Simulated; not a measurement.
A calculation with the unnamed code. Plane-wave DFT: natural occupations of the f shells on orthogonalised atomic orbitals at the end of the run, rising, by spin; atoms or cell relaxed as the task says.

```
cell
1.0
    -4.0016    4.6206    7.6644
    -2.0008   -5.7758    7.6644
     6.0024    1.1552    7.6644
Rb Ce Lu S
7 1 6 14
Direct
  0.5000 0.5000 0.5000
  0.6417 0.0738 0.7838
  0.0738 0.7838 0.6417
  0.2162 0.3583 0.9262
  0.7838 0.6417 0.0738
  0.9262 0.2162 0.3583
  0.3583 0.9262 0.2162
  0.0000 0.0000 0.0000
  0.1439 0.5662 0.2899
  0.5662 0.2899 0.1439
  0.7101 0.8561 0.4338
  0.2899 0.1439 0.5662
  0.4338 0.7101 0.8561
  0.8561 0.4338 0.7101
  0.2695 0.2695 0.2695
  0.4129 0.8417 0.5570
  0.8417 0.5570 0.4129
  0.9851 0.1345 0.6854
  0.5570 0.4129 0.8417
  0.6854 0.9851 0.1345
  0.1345 0.6854 0.9851
  0.7305 0.7305 0.7305
  0.8655 0.3146 0.0149
  0.3146 0.0149 0.8655
  0.4430 0.5871 0.1583
  0.0149 0.8655 0.3146
  0.1583 0.4430 0.5871
  0.5871 0.1583 0.4430
```

Starting moments (μB): Ce 1; others 0.

- cell charge: 1 e
- spin: collinear
- scf start: searched state
- lower state search: off
- functional: PBE
- wave cutoff: 420 eV
- k mesh: 2, 2, 2
- k shift: 0.5, 0.5, 0.5 mesh steps
- gaussian smearing: 0.02 eV
- task: relax atoms

How are the f shells occupied at the end?



| shell atom | shell element | shell spin | shell occupation 1 (e) | shell occupation 2 (e) | shell occupation 3 (e) | shell occupation 4 (e) | shell occupation 5 (e) | shell occupation 6 (e) | shell occupation 7 (e) |
| --- | --- | --- | --- | --- | --- | --- | --- | --- | --- |
| 8 | Ce | up | 0 | 0.04 | 0.04 | 0.04 | 0.13 | 0.13 | 0.16 |
| 8 | Ce | down | 0 | 0.04 | 0.04 | 0.04 | 0.13 | 0.13 | 0.16 |

Caveats: 4f shell without a U, which puts 4f levels too near the Fermi level; a moment set at the start was lost; occupations loosely converged; open f or d shells may hold a state above the lowest; the supercell is small; a known weakness of the program can leave open 4f or 5f shells on a higher state.

Time and hardware: 6 timed runs behind this took 6.7 s to 2.1 min of wall time each (median 12 s), on 8 threads of Arm Neoverse N1. Of these: PBE single point (28 atoms), 8 s; PBE cell relaxation (2 runs, 4 atoms), 8.8 to 15 s each; PBE relaxation (28 atoms), 1.8 min; PBE phonon run, 2.1 min. Launch command: `dft run input.yaml --threads 8 --pin off --max-ram 14336MiB --backend cpu --events-out ev --progress --plain --runs-dir out`. The times give a sense of scale, and aren't a controlled comparison. The hosts were shared with other jobs. The program was a development build.
